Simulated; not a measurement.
Te:
```yaml
crystal:
  lattice:
    - [4.20040, 0.00000, 0.00000]
    - [0.00000, 5.56418, 0.00000]
    - [0.00000, 0.00000, 30.00000]
  atoms:
    - { symbol: Te, position: [0.00000, 0.00000, 0.50000] }
    - { symbol: Te, position: [0.50000, 0.34153, 0.53494] }
    - { symbol: Te, position: [0.50000, 0.65847, 0.46506] }
```
The layer is periodic in x and y and isolated along z.

Relaxed with r²SCAN+D4.

Task: All from the unnamed program at the r²SCAN+D4 level (PAW), unless another level is named. Give the electron effective mass with spin–orbit coupling, in the valley at Γ.

Result: 0.19 along x, 0.62 along y (mₑ).

Task: What about the HSE06 gap on the r²SCAN+D4 cell?

Result: 1.78 eV.

Task: Predict the band gap.

Result: 1.49 eV (indirect).

Task: Predict the hole effective mass with spin–orbit coupling, in the valley at Γ.

Result: 0.11 along x, 0.30 along y (mₑ).

Task: Give the ionisation potential (Kohn–Sham).

Result: 4.97 eV.

Space group P2/m (β-tellurene-type). The layer was typed in or built on a layer type; whether it exists free-standing was not checked. The r²SCAN+D4 relaxation kept the symmetry of its start; whether a distortion lowers the energy is not shown. Spin–orbit coupling is left out wherever it is not named.

Potentials: the later of the program's two PAW sets.
